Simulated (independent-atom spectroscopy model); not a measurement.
# Tb₂B₆Rh₉: electron backscattering and penetration

Material: Tb₂B₆Rh₉, density 9.482 g/cm³ (from a DFT-relaxed cell). Monte Carlo simulation with 6000 electron tracks, free-atom Dirac elastic cross sections and the Joy-Luo stopping power; no straggling, secondaries or channelling.

Beam tilt 30° from the normal.

| beam (keV) | backscatter coefficient | mean exit energy / beam energy | depth holding 99 % of tracks (nm) | median deposition depth (nm) | radius holding 90 % of exits (nm) |
| --- | --- | --- | --- | --- | --- |
| 7 | 0.41 | 0.74 | 190 | 51 | 100 |
| 15 | 0.43 | 0.75 | 610 | 180 | 330 |
| 50 | 0.44 | 0.75 | 4300 | 1200 | 2500 |

Run: 2.3 s of CPU time on 1 thread of Intel(R) Xeon(R) Processor @ 2.60GHz (shared host), peak memory 0.87 GiB.
